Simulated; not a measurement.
YN:
```yaml
crystal:
  lattice:
    - [0.00000, 2.45303, 2.45303]
    - [2.45303, 0.00000, 2.45303]
    - [2.45303, 2.45303, 0.00000]
  atoms:
    - { symbol: Y, position: [0.50000, 0.50000, 0.50000] }
    - { symbol: N, position: [0.00000, 0.00000, 0.00000] }
```

Relaxed with PBE. Special points in fractions of this cell's reciprocal vectors: Γ (0.000, 0.000, 0.000); X (0.500, 0.000, 0.500); U (0.625, 0.250, 0.625); K (0.375, 0.375, 0.750); L (0.500, 0.500, 0.500); W (0.500, 0.250, 0.750).

Question: List the band energies nearest the valence-band maximum at these points for plane-wave PAW PBE.

Answer: In eV from the valence-band maximum; about four levels below and three above (degenerate sets whole), none deeper than 8.9 eV; points with the same levels are listed once.

| k | below | above |
|---|---|---|
| Γ | 0.00 0.00 0.00 | 3.13 3.13 3.13 |
| X | -1.52 -0.40 -0.40 | 0.21 6.79 7.12 |
| U | -2.18 -1.60 -1.30 | 2.45 6.21 6.98 |
| L | -4.03 -2.22 -2.22 | 5.64 6.31 6.31 |
| W | -2.13 -1.55 -1.55 | 3.98 3.98 7.21 |

Space group Fm-3m (rock salt). The cell was relaxed with PBE under the symmetry of its start. No spin polarisation was allowed. Scalar-relativistic: spin–orbit coupling is off unless named, which matters more the heavier the elements.

Potentials: the later of the program's two PAW sets.
